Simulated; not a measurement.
**Cu2As: reading a single point**

```
CELL_PARAMETERS angstrom
3.77154 0.00000 0.00000
0.00000 3.77154 0.00000
0.00000 0.00000 5.91618
ATOMIC_POSITIONS crystal
As 0.00000 0.50000 0.70900
As 0.50000 0.00000 0.29100
Cu 0.00000 0.00000 0.00000
Cu 0.50000 0.50000 0.00000
Cu 0.00000 0.50000 0.30300
Cu 0.50000 0.00000 0.69700
```

Method: PBE, no spin polarisation; PAW, plane waves to 420 eV, 9×9×6 Γ-centred mesh, fermi-dirac occupations (width 0.1 eV), atoms fixed.

(1) Which element gives electrons and which takes them?

(2) Is it stable against the elements?

(3) Which atom feels the largest force, and which way?

(4) What happens at the Fermi level?

Origin: a database entry at a rescaled volume.

Answers

(1) Bader charges in e: Cu +0.13 to +0.19, As -0.32. In the mean Cu gives up most and As takes most.

(2) 0.03 eV an atom against the elements' usual phases (free molecules for gases, crystals otherwise, with no correction for O₂ or N₂), too near zero to call. Relaxing would lower it.

(3) The largest is on Cu5 (and as large on other atoms): 0.14 eV/Å, components (0.00, 0.00, -0.14). It makes 180° with the line to a nearest neighbour, As1 at 2.40 Å, pointing away from it.

(4) It is a metal, with about 2.2 states/eV a cell as the mean within 0.25 eV of the Fermi level, mostly As p (56 %) and Cu d (29 %).

Run time: the run behind this (6 atoms in its input) took 70 s (wall time) on one thread (processor not recorded). The program was a development build.
